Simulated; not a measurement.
According to plane-wave PAW PBEsol, N in the hexagonal phase (P6_3/mmc; N on 4f) relaxes to a = 4.434 Å, c = 7.493 Å.

The Kohn–Sham gap is 7.46 eV (indirect). The valence maximum lies at Γ and the conduction minimum at K (2 equivalent valleys).

The bulk modulus is 0.3 GPa. The relaxed-ion elastic constants in GPa are C11 = 0.5, C12 = 0.3, C13 = 0.4, C33 = 0.9, C44 = -0.2.

The workflow started from a Materials Project entry (that database holds measured and hypothetical structures alike); the Crystallography Open Database copy checked does not list it. It is not the usual solid phase (space group No. 205). The cell was relaxed with PBEsol under the symmetry of its start; its stability against distortions is not shown here. The substance is a gas or liquid at ambient conditions. A crystal of weakly bound molecules computed without a dispersion correction: the cell and the soft elastic constants depend strongly on that.

Potentials: the later of the program's two PAW sets.
